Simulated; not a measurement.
RbBr:
```yaml
crystal:
  lattice:
    - [0.00000, 3.50893, 3.50893]
    - [3.50893, 0.00000, 3.50893]
    - [3.50893, 3.50893, 0.00000]
  atoms:
    - { symbol: Rb, position: [0.00000, 0.00000, 0.00000] }
    - { symbol: Br, position: [0.50000, 0.50000, 0.50000] }
```

This is the PBE-relaxed structure.

**Question.** All from DFT-PBE with PAW potentials, unless another level is named. Predict the static dielectric constant ε0 (ions relaxed, cell fixed).

**Answer.** 5.69.

**Question.** Predict the Bader charges.

**Answer.** Rb +0.83, Br -0.83 e.

**Question.** Predict the Born charges (a third of the trace).

**Answer.** Rb +1.16, Br -1.16 e.

**Question.** Predict the electronic dielectric constant ε∞ (DFPT).

**Answer.** 2.46.

Space group Fm-3m (rock salt). The cell was relaxed with PBE under the symmetry of its start; phonons on a q-mesh show no instability. Scalar-relativistic: spin–orbit coupling is off unless named, which matters more the heavier the elements.

Potentials: the later of the program's two PAW sets.
